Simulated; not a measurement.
An input:

Input:
```yaml
crystal:
  lattice:
    - [0.0, 3.2839126879, 3.2839126879]
    - [3.2839126879, 0.0, 3.2839126879]
    - [3.2839126879, 3.2839126879, 0.0]
  atoms:
    - { symbol: Na, position: [0.25, 0.25, 0.25] }
    - { symbol: Na, position: [0.75, 0.75, 0.75] }
    - { symbol: S, position: [0.0, 0.0, 0.0] }
kpoints:
  mp_grid: { grid: [7, 7, 7] }
  band_path:
    path:
      - [[0.0, 0.0, 0.0], [0.5, 0.0, 0.5], [0.625, 0.25, 0.625]]  # Γ-X-U
      - [[0.375, 0.375, 0.75], [0.0, 0.0, 0.0], [0.5, 0.5, 0.5], [0.5, 0.25, 0.75], [0.5, 0.0, 0.5]]  # K-Γ-L-W-X
      - [VBM, CBM]
    npoints: 18
basis: { xc_grid: 2 }
hamiltonian:
  xc: pbe
  pseudopotentials: { kind: paw }
scf:
  n_extra_bands: 8
  convergence: { dr2_threshold: 0.0000000001 }
  occupations: { method: fixed }
checkpoint: { write: static.run }
output:
  forces: true
  stress: true
  eigenvalues: true
  cutoff_correction: 700 eV
  dos:
    e_range: [-15.0, 12.0]
    de: 0.05
    nscf_kmesh: { grid: [11, 11, 11] }
    projected: { site_lists: { cell: [Na, S] } }
```

Task: How many symmetry operations and irreducible k-points will the run report?

Result: 48 operations, 20 of 343 k-points.

Task: With a cutoff of 420 eV, how many plane waves at Γ?

Result: 1411.

It took very roughly 11 core-seconds on shared server cores.

Space group Fm-3m (anti-fluorite). The PBE relaxation kept the symmetry of its start.

Potentials: the later of the program's two PAW sets.

The program is a plane-wave DFT code.
